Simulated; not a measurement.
input.yaml:

```yaml
crystal:
  lattice:
    - [0.0, 3.4738341452, 3.4738341452]
    - [3.4738341452, 0.0, 3.4738341452]
    - [3.4738341452, 3.4738341452, 0.0]
  atoms:
    - { symbol: Th, position: [0.0, 0.0, 0.0] }
    - { symbol: Sb, position: [0.25, 0.25, 0.25] }
basis:
  ecutwfc: 420
  ecutrho_ratio: 4
kpoints:
  mp_grid: { grid: [8, 8, 8] }
hamiltonian:
  xc: pbesol
scf:
  occupations: { method: gaussian, width: 0.05 }
output:
  forces: true
  stress: true
  eigenvalues: true
```

The start was a prototype's sites filled with these elements. The Crystallography Open Database lists the compound in space group Fm-3m (rock salt), so this is a trial structure.

Task: Predict the main results.

Result: Pressure 1.1 GPa, gap on the mesh zero (metallic) (PBEsol, scalar-relativistic).

The output:

```
Pseudopotentials: kind: paw
Pseudopotential: Th, paw, valence charge 12, recommended cutoff 420 eV (normal), Th.paw
Pseudopotential: Sb, paw, valence charge 15, recommended cutoff 420 eV (normal), Sb.paw
Crystal: 2 atoms, lattice volume = 83.841 Å³
Basis set: ecut = 420 eV, 1639 PW (Γ), exchange–correlation on 72×72×72 points (8 copies of the dense FFT grid, shifted against one another)
Bands: 18, of which v1, the nominal top of the filled ones, is band 14 counted from 1 (13 counted from 0)
Symmetry: 24 space group operations
Space group: F-43m (ITA 216), of the structure as read, at distance tolerance 4.4e-5 Å
k-points: 29 of 512 (time reversal used)
Initial density: superposition of atomic densities (neutral atoms: chi_scale 0, normalization atom), corrected by the library's trained network
Initial wavefunctions: pseudopotential atomic-orbital guess
Functional: x = pbesol(κ = 0.804, μ = 0.12346), c = pbesol(β = 0.046)
```

SCF trace (energy estimate counted from the last row):
```
iteration   ΔE (eV)  density residual (eV)
        1    -0.007                2.84e-2
        2  -1.5e-03                4.98e-3
        3  -3.0e-05                5.07e-4
        4  -1.2e-05                5.95e-5
        5     0.000                6.89e-6
        6     0.000                5.86e-7
        7     0.000                4.19e-8
```

```
SCF 1 converged in 7 iterations: F = -19464.093529 eV  dr2 = 4.19e-8
SCF converged after 7 iterations
Free energy (F): -19464.093529 eV
E sigma→0 (E₀):  -19464.092405 eV
Entropy (-TS):   -0.002248 eV (-1.124 meV/atom)
Fermi energy:    8.901504 eV
--- Per-component energies (eV) ---
  E_band       = -271.875673
  E_kinetic    = 431.955836
  E_local      = -2532.164186  (includes V_loc(G=0)·N_el)
  E_nonlocal   = 524.688786
  E_hartree    = 1060.374600
  E_xc         = -522.307075
  E_vxc        = -272.938642  (∫ρ·V_xc dr)
  E_paw        = -16374.717907  (= ΣΔE_a)
  E_vpaw       = -544.170295  (= ΣTr[D̂ρ^β])
  E_aug_tail   = -0.000002  (compensation charges beyond the density's cutoff)
  E_ewald      = -2052.390519
  E_core_change = 0.469186  (= ΣΔE_core)
  E_smearing   = -0.002248  (= −TS)
--- Forces (eV/Å), atoms counted from 1 ---
  atom   1  Th     0.00000000     0.00000000     0.00000000
  atom   2  Sb     0.00000000     0.00000000     0.00000000
--- Stress (GPa, compression-positive) ---
        1.072265       0.000000       0.000000
        0.000000       1.072265       0.000000
        0.000000       0.000000       1.072265
  P = ⅓ Tr σ = 1.0723 GPa (10.723 kbar)
```

It took roughly 6 core-seconds on a shared host.

For elements this heavy, spin–orbit coupling would shift levels and gaps; it isn't included here. The cell is a metal with an odd number of electrons, and spin polarisation wasn't tried.
